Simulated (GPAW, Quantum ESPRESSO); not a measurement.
This is a calculation of Ta2C for Quantum ESPRESSO 7.5. Atoms were shifted at random by some hundredths of an Å from the given cell, which wasn't relaxed again for these runs. 

Contents of pw.in:

```
&CONTROL
  calculation = 'scf'
  prefix = 'pwscf'
  outdir = './tmp'
  pseudo_dir = './pseudo'
  tprnfor = .true.
  tstress = .true.
  disk_io = 'nowf'
/
&SYSTEM
  ibrav = 0
  nat = 3
  ntyp = 2
  ecutwfc = 56
  ecutrho = 448
  nbnd = 22
  occupations = 'smearing'
  smearing = 'fd'
  degauss = 0.00367493
/
&ELECTRONS
  conv_thr = 6d-10
  electron_maxstep = 120
  mixing_beta = 0.5
/
ATOMIC_SPECIES
Ta   180.9479 ta_pbesol_v1.uspp.F.UPF
C     12.0110 c_pbesol_v1.2.uspp.F.UPF
CELL_PARAMETERS angstrom
   3.1059000000    0.0000000000    0.0000000000
  -1.5529500000    2.6897883016    0.0000000000
   0.0000000000    0.0000000000    4.9464000000
ATOMIC_POSITIONS crystal
Ta     0.6786540000    0.3414230000    0.7517690000
Ta     0.3298610000    0.6662120000    0.2591680000
C      0.0109990000   -0.0004500000    0.0059950000
K_POINTS automatic
10 10 6 0 0 0
```

Potentials or basis: GBRV 1.5 PBEsol.

Command:

```console
$ OMP_NUM_THREADS=1 mpirun -n 2 pw.x -nk 2 -in pw.in > pw.out
```

Set up the same calculation for GPAW 26.7.0 (ASE script). Potentials or basis there: PAW data sets generated for this functional, cutoff 800 eV.

As run (cutoffs and basis follow the program's own potentials, and thresholds, step limits or extra output files can differ):

The input run.py:

```python
from ase import Atoms
from ase.dft.bandgap import bandgap
from ase.io import write
from ase.units import GPa
from gpaw import GPAW, PW, setup_paths

setup_paths.insert(0, '.')

atoms = Atoms(['Ta', 'Ta', 'C'],
              cell=[[3.1059, 0.0, 0.0],
                    [-1.55295, 2.6897883016, 0.0],
                    [0.0, 0.0, 4.9464]],
              scaled_positions=[[0.678654, 0.341423, 0.751769],
                                [0.329861, 0.666212, 0.259168],
                                [0.010999, -0.00045, 0.005995]],
              pbc=True)

calc = GPAW(mode=PW(800),
            xc='PBEsol',
            kpts={'size': (10, 10, 6), 'gamma': True},
            occupations={'name': 'fermi-dirac', 'width': 0.05},
            nbands=29,
            convergence={'density': 1e-05, 'energy': 1e-05},
            maxiter=150,
            txt='gpaw.txt')
atoms.calc = calc
energy = atoms.get_potential_energy()
forces = atoms.get_forces()
stress = atoms.get_stress()
calc.write('gs.gpw')
write('result.traj', atoms)
print(f'Energy: {energy:.6f} eV')
print('Forces (eV/A):')
print(forces.round(4))
print('Stress (GPa):', (stress / GPa).round(3))
print('Fermi level:', round(calc.get_fermi_level(), 4), 'eV')
print(f'Gap: {bandgap(calc)[0]:.4f} eV, direct: {bandgap(calc, direct=True)[0]:.4f} eV')
```

Potentials or basis: PAW data sets generated in the run's folder for this functional, pw.

Run with:

```console
$ gpaw-setup -f PBEsol C Ta
$ OMP_NUM_THREADS=1 python run.py
```

Both were run:

|  | Quantum ESPRESSO | GPAW |
| --- | --- | --- |
| Pressure | -3.5 GPa | -3.1 GPa |
| Largest force | 0.549 eV/Å | 0.551 eV/Å |
| Energy over the undisturbed cell | 4.7 meV/atom | 4.7 meV/atom |

Pressure is positive in compression.

Wall-clock times with 3 atoms in the input: PBEsol single point in Quantum ESPRESSO, 2 min on 2 MPI ranks of Arm Neoverse V1. The hosts were shared with other jobs, which can slow a run.
